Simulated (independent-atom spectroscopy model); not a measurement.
# X-ray reflectivity of Sn / BaTiO₃ / Al₂O₃

Calculated: specular X-ray reflectivity by Parratt recursion with Névot-Croce roughness and Henke factors; no beam divergence or background; θ is the grazing angle of incidence, not 2θ. Photon energy 17479.3 eV; layers from the top.

```csv
layer,density (g/cm³),thickness (nm),roughness of its top (nm)
Sn,6.38,4.34,0.52
BaTiO₃,5.6,2.36,0.21
Al₂O₃,3.95,substrate,0.36
```

```csv
θ (°),log₁₀ R
0.1,-0.02
0.15,-0.55
0.2,-1.16
0.25,-1.73
0.3,-2.32
0.35,-2.83
0.4,-3.03
0.45,-3.15
0.5,-3.38
0.55,-3.73
0.6,-4.13
0.65,-4.27
0.7,-4.23
0.75,-4.28
0.8,-4.49
0.85,-4.88
0.9,-5.53
0.95,-5.93
1,-5.59
1.05,-5.48
1.1,-5.60
1.15,-5.90
1.2,-6.38
1.25,-6.82
1.3,-6.82
1.35,-6.85
1.4,-7.12
1.45,-7.88
1.5,-8.71
1.55,-7.58
1.6,-7.30
1.65,-7.28
1.7,-7.42
1.75,-7.68
1.8,-7.99
1.85,-8.24
1.9,-8.34
1.95,-8.43
2,-8.57
2.05,-8.77
```

The reflectivity stays below one half from 0.15° on. Away from its ends the grid shows 3 minima deeper than 0.02 in log₁₀ R, and log₁₀ R is -8.8 at 2.05°.
